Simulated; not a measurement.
AlNi3:
```xyz
4
Lattice="3.5263 0.0000 0.0000 0.0000 3.5263 0.0000 0.0000 0.0000 3.5263" Properties=species:S:1:pos:R:3 pbc="T T T"
Al     0.0000     0.0000     0.0000
Ni     0.0000     1.7632     1.7632
Ni     1.7632     0.0000     1.7632
Ni     1.7632     1.7632     0.0000
```
The run started spin-polarised and ended ferromagnetic.

Relaxed with r²SCAN.

**Question.** Map the electron localisation function on the plane through (0.000, 0.000, 0.000) spanned by u = [1, 1, 0] and v = [1, 0, 1] in lattice vectors, from plane-wave PAW r²SCAN.

**Answer.** x is the fraction of u, y of v (the angle between them is 60°; rows are the nearest grid lines); atoms in the plane: Al at (0.00, 0.00), Ni at (0.50, 0.50), Ni at (0.00, 0.50), Ni at (0.50, 0.00).
```
y \ x   0.000  0.0800  0.200  0.280  0.360  0.440  0.560  0.640  0.720  0.800  0.920   1.00
------  -----  ------  -----  -----  -----  -----  -----  -----  -----  -----  -----  -----
1.00    0.023   0.014  0.481  0.261  0.276  0.543  0.543  0.276  0.261  0.481  0.014  0.023
0.920   0.014   0.014  0.423  0.429  0.196  0.287  0.482  0.287  0.196  0.429  0.184  0.014
0.840   0.341   0.184  0.454  0.478  0.351  0.181  0.234  0.206  0.181  0.351  0.498  0.341
0.760   0.414   0.498  0.472  0.340  0.247  0.272  0.210  0.187  0.255  0.272  0.280  0.414
0.680   0.216   0.280  0.382  0.219  0.225  0.196  0.210  0.336  0.285  0.175  0.217  0.216
0.600   0.381   0.217  0.326  0.182  0.301  0.418  0.234  0.187  0.285  0.176  0.388  0.381
0.520   0.700   0.388  0.207  0.207  0.250  0.574  0.482  0.206  0.255  0.175  0.482  0.700
0.480   0.700   0.482  0.175  0.255  0.206  0.482  0.574  0.250  0.207  0.207  0.388  0.700
0.400   0.381   0.388  0.176  0.285  0.187  0.234  0.418  0.301  0.182  0.326  0.217  0.381
0.320   0.216   0.217  0.175  0.285  0.336  0.210  0.196  0.225  0.219  0.382  0.280  0.216
0.240   0.414   0.280  0.272  0.255  0.187  0.210  0.272  0.247  0.340  0.472  0.498  0.414
0.160   0.341   0.498  0.351  0.181  0.206  0.234  0.181  0.351  0.478  0.454  0.184  0.341
0.0800  0.014   0.184  0.429  0.196  0.287  0.482  0.287  0.196  0.429  0.423  0.014  0.014
0.000   0.023   0.014  0.481  0.261  0.276  0.543  0.543  0.276  0.261  0.481  0.014  0.023
```

The density is the valence pseudo-density with augmentation charge, so density and ELF within about 1 Å of a nucleus are not all-electron values.

Space group Pm-3m (Cu3Au type). The r²SCAN relaxation kept the symmetry of its start. Spin order of the final state: ferromagnetic, the only order run, not a proven ground state. Other orbital occupations within this spin state were not tried. For itinerant 3d metals, meta-GGAs of the SCAN family and hybrids are commonly reported to give too large moments.

Potentials: the later of the program's two PAW sets.
